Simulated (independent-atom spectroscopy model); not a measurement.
**Electron backscattering and penetration of TbCu₂Ni₃**

Material: TbCu₂Ni₃, density 9.393 g/cm³ (from a DFT-relaxed cell). Monte Carlo simulation with 6000 electron tracks, free-atom Dirac elastic cross sections and the Joy-Luo stopping power; no straggling, secondaries or channelling.

Beam tilt 45° from the normal.

```
beam (keV)  backscatter coefficient  mean exit energy / beam energy  depth holding 99 % of tracks (nm)  median deposition depth (nm)  radius holding 90 % of exits (nm)
         5                     0.44                            0.74                                100                            27                                 59
        20                     0.44                            0.77                                910                           260                                540
        30                     0.46                            0.76                               1800                           510                               1100
```

Run: 1.6 s of CPU time on 1 thread of Intel(R) Xeon(R) Processor @ 2.60GHz (shared host), peak memory 0.87 GiB.
